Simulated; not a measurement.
Input:

LaP₂Pd₂:
```yaml
crystal:
  lattice:
    - [-2.10931, 2.10931, 5.00212]
    - [2.10931, -2.10931, 5.00212]
    - [2.10931, 2.10931, -5.00212]
  atoms:
    - { symbol: La, position: [0.00000, 0.00000, 0.00000] }
    - { symbol: P, position: [0.38629, 0.38629, 0.00000] }
    - { symbol: P, position: [0.61371, 0.61371, 0.00000] }
    - { symbol: Pd, position: [0.75000, 0.25000, 0.50000] }
    - { symbol: Pd, position: [0.25000, 0.75000, 0.50000] }
```

This is the PBE-relaxed structure.

Q: All from the unnamed program at the PBE level (PAW), unless another level is named. Give the electronic character.

A: metallic (no gap).

Q: Next, the formation energy from the elements (no fitted shifts)?

A: -1.02 eV/atom.

Q: Give the density of states at the Fermi level.

A: 0.31 states/eV per atom (mean over ±0.08 eV).

Space group I4/mmm. The workflow started from a Materials Project entry (that database holds measured and hypothetical structures alike); the Crystallography Open Database copy checked does not list it. Whether it is the stable phase at ambient conditions was not checked. Symmetry was held in the PBE relaxation; of distortions, only those at the zone centre were tested. No spin polarisation was allowed. The references are the lowest solids computed at this level, not always the standard phases. Spin–orbit coupling is left out wherever it is not named.

Potentials: the later of the program's two PAW sets.
